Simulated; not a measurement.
Computed properties of NiO

NiO:
```yaml
crystal:
  lattice:
    - [1.47384, 0.85092, 4.79310]
    - [-1.47384, 0.85092, 4.79310]
    - [0.00000, -1.70184, 4.79310]
  atoms:
    - { symbol: O, position: [0.25000, 0.25000, 0.25000] }
    - { symbol: Ni, position: [0.00000, 0.00000, 0.00000] }
    - { symbol: O, position: [0.75000, 0.75000, 0.75000] }
    - { symbol: Ni, position: [0.50000, 0.50000, 0.50000] }
```
The run is spin-polarised; directions of the spins, atom by atom: 0 ↑ 0 ↓.

Space group R-3m (No. 166), nearly rock salt; conventional cell a = 2.9477 Å, b = 2.9477 Å, c = 7.1896 Å, α = 90.00°, β = 90.00°, γ = 120.00°.

Method: r²SCAN in a plane-wave PAW code. The cell and atoms are relaxed at this level. Other levels are named where they apply.

### Cell and energy

| Item | Result |
|---|---|
| Volume per atom | 9.02 Å³ |
| Density | 6.88 g/cm³ |
| Formation energy from the elements (no fitted shifts) | -1.15 eV/atom |

### Electronic structure

| Item | Value |
|---|---|
| Band gap | 2.37 eV (indirect) |
| Valence-band maximum | off the standard path, at k = (0.188, 0.344, 0.344) in fractions of the reciprocal vectors |
| Conduction-band minimum | off the standard path, at k = (0.266, 0.266, 0.479) in fractions of the reciprocal vectors |
| Smallest direct gap on the standard path | 2.59 eV |
| Electron effective mass | 0.97, 1.1, 1.2 mₑ (principal values) |
| Hole effective mass | 0.77, 0.92, 7.0 mₑ (principal values) |

### Magnetism

| Quantity | Result |
|---|---|
| Magnetic order | antiferromagnetic |
| Net moment | 0.00 μB per atom |

### Mechanics

| Property | Value |
|---|---|
| Bulk modulus (Birch–Murnaghan fit) | 217 GPa |
| Pressure derivative B′ | 4.4 |
| Mechanical stability | stable (all eigenvalues of C positive) |
| Hill bulk and shear moduli | 217 and 101 GPa |
| Young's modulus | 262 GPa |
| Poisson's ratio | 0.30 |
| Debye temperature from the elastic constants | 612 K |

### Charges

| Property | Result |
|---|---|
| Bader charges | O -1.25, Ni +1.25 e |

The cell lies within 0.08 Å of space group Fm-3m (rock salt), so the lower symmetry may be a remainder of the relaxation or due to the spin order. The r²SCAN relaxation kept the symmetry of its start, as lowered by the spin order. Spin order of the final state: antiferromagnetic, chosen from 3 collinear starts compared on coarse meshes (ties went to the first, and starts can fall back to one state), not a proven ground state. Textbook magnetic order: antiferromagnetic. Other orbital occupations within this spin state were not tried. No Hubbard U is applied. Point labels and valley counts follow the cell and symmetry of the run, lower than the named group. The references are the lowest solids computed at this level, not always the standard phases (solids in place of the gases).

Potentials: the later of the program's two PAW sets.
